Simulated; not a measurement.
## RbLaS2 in the NaFeO2-type structure

Computed with an electronic-structure code (plane waves, PAW, 420 eV cutoff): PBE, scalar-relativistic, no spin polarisation, 10×10×10 k-mesh, Gaussian smearing of 0.05 eV. The datasets are the program's generated set soft_2.

```
Rb La S
1.0
     2.16401    1.24939    7.68287
    -2.16401    1.24939    7.68287
     0.00000   -2.49879    7.68287
Rb La S
1 1 2
Direct
  0.50000 0.50000 0.50000
  0.00000 0.00000 0.00000
  0.26751 0.26751 0.26751
  0.73249 0.73249 0.73249
```

The start was a prototype's sites filled with these elements; the Crystallography Open Database holds the compound in this structure.

The cell is relaxed to zero pressure at this level.

The cell has space group R-3m (read at 0.01 Å). In it the stress is -0.01, -0.01, -0.01, 0.00, 0.00, 0.00 GPa and the largest force component 0.000 eV/Å. Each change below starts from this cell, without further relaxation. Stress is in GPa, positive in compression, in the order xx, yy, zz, yz, xz, xy; energies are counted from the cell above.

Q: One atom was moved along a Cartesian axis, and these forces appeared. Which atom, and about how far?
```tsv
atom	Fx (eV/Å)	Fy	Fz
Rb1	0.008	0.000	0.000
La2	0.033	0.001	0.001
S3	-0.059	-0.001	-0.002
S4	0.017	0.000	0.000
```

A: Atom 3 (S) is moved by 0.02 Å along x; the energy changes by 0.6 meV per cell.

Q: One atom was moved along a Cartesian axis, and these forces appeared. Which atom, and about how far?
```tsv
atom	Fx (eV/Å)	Fy	Fz
Rb1	0.000	0.000	-0.123
La2	0.000	0.000	0.112
S3	0.000	0.000	0.008
S4	0.000	0.000	0.003
```

A: Atom 1 (Rb) is moved by 0.05 Å along z; the energy changes by 3.1 meV per cell.

Q: What stress follows from an engineering strain of 2 % in xx, atoms carried along?

A: -1.61, -0.58, -0.54, -0.16, 0.00, 0.00 GPa; the energy changes by 12.8 meV per cell.
```
atom  Fx (eV/Å)      Fy      Fz
 Rb1      0.000   0.000   0.000
 La2      0.000   0.000   0.000
  S3      0.000   0.025   0.087
  S4      0.000  -0.025  -0.087
```
The change of the stress over the strain gives a clamped-atom stiffness of about 80 GPa for this component, a secant value that lies under the elastic constant in tension and over it in compression, by several per cent for each per cent of strain.
In a harmonic crystal the energy would rise by V(½Cε² − σ₀ε), with σ₀ the stress of the unstrained cell, = 12.6 meV, which matches.

Q: What stress follows from an engineering strain of 2 % in yy, atoms carried along?

A: -0.58, -1.61, -0.54, 0.14, 0.00, 0.00 GPa; the energy changes by 12.8 meV per cell.
| atom | Fx (eV/Å) | Fy | Fz |
| --- | --- | --- | --- |
| Rb1 | 0.000 | 0.000 | 0.000 |
| La2 | 0.000 | 0.000 | 0.000 |
| S3 | 0.000 | -0.022 | 0.087 |
| S4 | 0.000 | 0.022 | -0.087 |
The change of the stress over the strain gives a clamped-atom stiffness of about 80 GPa for this component, a secant value that lies under the elastic constant in tension and over it in compression, by several per cent for each per cent of strain.
In a harmonic crystal the energy would rise by V(½Cε² − σ₀ε), with σ₀ the stress of the unstrained cell, = 12.6 meV, which matches.

Q: All atoms and the cell are disturbed at random:
```xyz
4
Lattice="2.1722 1.2287 7.6608 -2.1014 1.1876 7.6476 -0.0001 -2.5727 7.6796" Properties=species:S:1:pos:R:3 pbc="T T T"
Rb    0.0147   -0.0876   11.5111
La    0.0166    0.0005   -0.0025
S     0.0112   -0.0506    6.1264
S     0.0635   -0.0968   16.8469
```
Give the energy change, the stress and the forces.

A: 17.2 meV per cell; stress 0.86, -0.48, 0.18, 0.49, -0.51, -0.64 GPa. The gap on the mesh goes from 2.68 eV to 2.59 eV.
| atom | Fx (eV/Å) | Fy | Fz |
| --- | --- | --- | --- |
| Rb1 | 0.031 | 0.006 | -0.053 |
| La2 | -0.057 | 0.015 | 0.026 |
| S3 | 0.107 | -0.047 | 0.080 |
| S4 | -0.081 | 0.026 | -0.052 |

Q: All atoms and the cell are disturbed at random:
```xyz
4
Lattice="2.1728 1.2676 7.7551 -2.2193 1.2667 7.7683 -0.0241 -2.5679 7.7671" Properties=species:S:1:pos:R:3 pbc="T T T"
Rb   -0.1489    0.0747   11.5911
La    0.1150    0.1745    0.1917
S    -0.0453   -0.0916    5.9953
S    -0.0267   -0.2080   17.1577
```
Give the energy change, the stress and the forces.

A: 655.8 meV per cell; stress -0.38, -2.64, -2.60, 0.90, 0.76, 0.69 GPa. The gap on the mesh goes from 2.68 eV to 2.02 eV.
```tsv
atom	Fx (eV/Å)	Fy	Fz
Rb1	0.129	-0.253	0.561
La2	-0.429	-0.484	-2.131
S3	-0.065	0.020	1.653
S4	0.366	0.717	-0.082
```

Kohn–Sham gaps of semilocal functionals lie under measured ones, often by a third or more. For elements this heavy, spin–orbit coupling would shift levels and gaps; it isn't included here.

Run times: 7 timed runs behind this (PBE single point; inputs of 4 atoms) took 14 to 92 s of wall time each (median 55 s), on 2 threads of Arm Neoverse V1. Launch command: `dft run input.yaml --threads 2 --pin off --max-ram 2662MiB --backend cpu --events-out ev --progress --plain --runs-dir out`. The hosts were shared with other jobs. The program was a development build.
